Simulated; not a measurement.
# Li7Bi and its competing phases

Level of theory: DFT PBE, scalar-relativistic, plane waves, PAW. Settings: cutoff 420 eV, Γ-centred meshes spaced at most about 0.3 Å⁻¹, and about 0.25 Å⁻¹ or finer for metals (2π included), Gaussian smearing. No spin polarisation.

The zero of energy is the elements' standard structures at the same level; no fitted shifts are applied.

All energies are static (0 K, no zero-point motion). These runs have no spin–orbit coupling, which can matter for Bi.

The competitors are the elements and 2 reference phases of this chemical system (from databases or known types: Li3Bi, LiBi), relaxed at the same level; other known phases may be missing.

The candidate was reached from: a relaxed cell, shaken at random and relaxed again.

```
Li Bi
1.0
    -3.19059    3.19059    3.88030
     3.19059   -3.19059    3.88030
     3.19059    3.19059   -3.88030
Li Bi
7 1
Direct
  0.97860 0.97860 0.45350
  0.52510 0.52510 0.54650
  0.97860 0.52510 0.00000
  0.52510 0.97860 0.00000
  0.50987 0.00987 0.50000
  0.00987 0.50987 0.50000
  0.44016 0.44016 0.00000
  0.03959 0.03959 0.00000
```

The lowest competing mixture at this composition:

```csv
phase,space group,source,share of atoms,ΔE_f (eV/atom)
Li,-,element,0.5000,-0.0036
Li3Bi,Fm-3m (No. 225),Materials Project,0.5000,-0.547
```

The lowest database cell of Li (-0.0036) lies slightly below the reference, hence the non-zero entry.

Question: What are the hull's energy here, the candidate's formation energy and its margin?

Answer: The hull lies at -0.275 eV/atom, the weighted sum of the last column. The candidate has -0.192 eV/atom, which is 83 meV/atom above it. The candidate matches no cell in the subsets of the Crystallography Open Database and the Materials Project at hand. It is metastable at best. Checks: no imaginary mode on a 2×2×2 q mesh.
